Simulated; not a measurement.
The layers that confine heat around a phase-change memory cell, and thermal barrier coatings, want the lowest attainable thermal conductivity.

The yardstick is α-quartz SiO2. High-temperature limit of the Cahill–Pohl model. A layer 20 nm thick carries 3 GW/m².

Methods, by column: v_l, v_t, Young's modulus: LDA, elastic tensor, Hill average; volume per atom: LDA, relaxed cell; gap: LDA.

Runs started from generated or typed cells of the structure named: La2O3; sapphire; ZrO2. Over 15 meV/atom above the lowest phase of their formula at hand: ZrO2 (27 meV/atom, r²SCAN). Known as high-temperature phases, here as static cells: ZrO2. Spin–orbit coupling is left out unless named; it moves the gap of La2O3, ZrO2 by under 0.05 eV.

| crystal | v_l (km/s) | v_t (km/s) | V (Å³/atom) | Young's modulus (GPa) | E_g (eV) |
|---|---|---|---|---|---|
| La2O3 (P-3m1) | 5.32 | 2.64 | 15.54 | 130 | 3.73 |
| α-quartz SiO2, reference | 5.62 | 3.75 | 12.23 | 84.0 | 5.83 |
| sapphire (α-Al2O3) | 10.80 | 6.33 | 8.32 | 404 | 6.43 |
| ZrO2 (P4₂/nmc) | 7.23 | 3.79 | 10.78 | 238 | 3.98 |

Definitions used: κ_min = k_B n^(2/3)(v_l + 2v_t)/2.48 = 0.5567 (v_l + 2v_t)/V^(2/3); drop = flux × thickness/κ_min; relative value = κ_min/κ_min,ref.

Problem. From the table, find κ_min, temperature drop and relative κ_min for La2O3.

Solution. 
κ_min = 0.5567 × (5.32 + 2 × 2.64)/15.54^(2/3) = 0.948 W/(m·K); temperature drop: 3 GW/m² × 20 nm/0.948 = 63 K; relative κ_min: 0.948/1.376 = 0.69.

Problem. Which order results for relative κ_min (lowest first)?

Solution. The same steps for every row:

| crystal | κ_min (W/(m·K)) | temperature drop (K) | κ_min (relative) |
|---|---|---|---|
| La2O3 (P-3m1) | 0.948 | 63 | 0.69 |
| α-quartz SiO2, reference | 1.376 | 44 | 1.00 |
| sapphire (α-Al2O3) | 3.181 | 19 | 2.31 |
| ZrO2 (P4₂/nmc) | 1.690 | 36 | 1.23 |

In order of relative κ_min, lowest first: La2O3 (0.69 ± 0.030), α-quartz SiO2 (1.00 ± 0.045), ZrO2 (1.23 ± 0.054), sapphire (2.31 ± 0.10). The ± follows from allowances picked for this note (v_l 5 %, v_t 5 %, volume per atom 4 %), carried to first order and added in quadrature, each row's own inputs moving alone; ≈ joins neighbours closer than their two ± added in quadrature. 1 of the 3 others clearly beat the reference on this figure.

κ_min estimates the floor for disordered forms near or above the Debye temperature; it is no prediction for the crystal, which as a rule conducts more, and far more where bonds are stiff. Only crystals with gaps over 1.2 eV at this level were drawn, so that electrons carry little heat when undoped. Where several phases of a formula are at hand, those over 0.1 eV/atom above the lowest were not drawn (by r²SCAN where it compared them, else by the largest value; a layered or molecular lowest phase counts only with a dispersion term); other phases could lie lower still. Crystals of Pb, Bi, Tl or Hg, those whose gap spin–orbit coupling moves by over 0.3 eV, and those of Te, I or Sb with no such test at hand were not drawn. Each row is the phase named, which need not be the stable one under ambient conditions. The rows are a sample and no shortlist: familiar crystals first, some related and some not, whatever their agreement with measurement; tables with many equal figures were not kept. Limits of the draw: no hydrogen; for moduli and speeds, an anisotropy index under 2.5, no layered crystals; no unfamiliar magnets, and cubic perovskites only if shown or known to be stable. As a rule kept out of such tables: 4f compounds, open-shell compounds run without a Hubbard term, cells found unstable in the tests at hand, cells close to a higher symmetry, and runs set to a pressure or over 12 % in volume from the crystal's fullest run.
